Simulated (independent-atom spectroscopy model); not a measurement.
K₂MoO₄: electron backscattering and penetration

Material: K₂MoO₄, density 3.103 g/cm³ (from a cell in the Crystallography Open Database). Simulated by single-scattering Monte Carlo in a thick homogeneous target (6000 tracks per energy, so values carry statistical noise): Dirac partial-wave elastic cross sections of free atoms and continuous slowing down by the Joy-Luo formula, without straggling or secondary electrons. Tracks are followed down to 3 % of the beam energy or 100 eV, whichever is larger.

Beam tilt 0° from the normal.

```tsv
beam (keV)	backscatter coefficient	mean exit energy / beam energy	depth holding 99 % of tracks (nm)	median deposition depth (nm)	radius holding 90 % of exits (nm)
3	0.24	0.66	130	44	69
20	0.24	0.66	2800	950	1700
50	0.24	0.66	14000	4400	8200
```

Run: 2.7 s of CPU time on 1 thread of Intel(R) Xeon(R) Processor @ 2.60GHz (shared host), peak memory 0.87 GiB.
